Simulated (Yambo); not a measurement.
Yambo run on a free-standing CdBr₂ monolayer (symmetry P-3m1, slab cell 16.1 Å high). The wavefunctions are PBEsol (pw.x of Quantum ESPRESSO, ONCV potentials, no spin-orbit coupling) ones on a 6×6×1 mesh (17 occupied bands); a = b = 3.9701 Å, c = 16.1000 Å, α = β = 90.00°, γ = 120.00°.

Yambo input:

```
rim_cut
gw0
dyson
el_el_corr
HF_and_locXC
ppa
em1d
rim_w
RandQpts= 1000000
RandGvec= 2 Ry
CUTGeo= "slab z"
EXXRLvcs= 102 Ry
VXCRLvcs= 408 Ry
Chimod= "HARTREE"
% BndsRnXp
 5 | 148 |
%
NGsBlkXp= 7 Ry
% LongDrXp
 1.0 | 1.0 | 0.0 |
%
RandGvecW= 888 mRy
PPAPntXp= 27.2114 eV
% GbndRnge
 1 | 56 |
%
GTermKind= "none"
DysSolver= "n"
ExtendOut
% QPkrange
 1 | 1 | 17 | 18 |
%
```

k points by index: 1 = Γ.

Table of the .qp output:

```
#    K-point    Band    Eo [eV]    E [eV]    E-Eo [eV]    Vxc [eV]    Vnlxc [eV]    Sc|Eo [eV]    Sc|E [eV]    dSc/dw|Eo [eV]    Re(Z)    Im(Z)
#
    1    17    0.000000    -0.734052    -0.734052    -14.44105    -18.00246    2.659734    2.827354    -6.212440    0.814128    -0.001603
    1    18    3.333158    5.005829    1.672670    -10.94929    -7.062542    -1.914913    -2.214075    -4.866524    0.848289    -0.001281
```
(The two width columns are left out.) Convergence of these settings isn't established.

Geometry relaxed with PBEsol.

This is a model layer cut from the bulk structure; whether it is stable on its own was not checked.
